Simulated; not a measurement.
# Profile along the Ga–As line in GaAs (space group I-4m2)

GaAs (space group I-4m2)

```xyz
2
Lattice="-2.5197 2.5200 1.4022 2.5197 -2.5200 1.4022 2.5197 2.5200 -1.4022" Properties=species:S:1:pos:R:3 pbc="T T T"
Ga     0.0000     2.5200     0.4266
As     0.0000     0.0000     2.5305
```

Fields along a shortest Ga–As line of a (010) plane (2.62 Å), from Ga to As, interpolated on the slice's grid (step about 0.3 Å). Computed with LDA (plane waves to 420 eV, PAW, scalar-relativistic). k mesh 19×19×19. Near the nuclei the fields are pseudised (PAW); where an atom keeps semicore shells as valence, they peak there. GaAs was relaxed with its symmetry unable to fall. The relaxation of GaAs began in Imm2 and ended in this group. This structure of GaAs comes from the Materials Project and wasn't matched to a measured cell, so whether it has been observed is unchecked; the measured ambient cells at hand have space group No. 216.

| distance from Ga (Å) | valence electron density (e/Å³) | electron localisation function |
|---|---|---|
| 0.00 | 51.99 | x |
| 0.13 | 43.09 | x |
| 0.26 | 24.51 | x |
| 0.39 | 9.96 | x |
| 0.52 | 3.58 | 0.11 |
| 0.66 | 1.46 | 0.21 |
| 0.79 | 0.75 | 0.28 |
| 0.92 | 0.49 | 0.31 |
| 1.05 | 0.39 | 0.36 |
| 1.18 | 0.35 | 0.48 |
| 1.31 | 0.36 | 0.61 |
| 1.44 | 0.41 | 0.67 |
| 1.57 | 0.50 | 0.69 |
| 1.70 | 0.67 | 0.69 |
| 1.83 | 1.07 | 0.68 |
| 1.97 | 2.25 | 0.59 |
| 2.10 | 5.30 | 0.44 |
| 2.23 | 11.47 | x |
| 2.36 | 20.74 | x |
| 2.49 | 29.85 | x |
| 2.62 | 32.86 | x |

x: too close to a nucleus for the ELF to mean much.

Density on the Ga–As line (2.62 Å) at its density minimum, 1.2 Å from Ga: 0.35 e/Å³. ELF at that point: 0.5. ELF maximum in the middle third of the Ga–As line: 0.69, 1.7 Å from Ga.
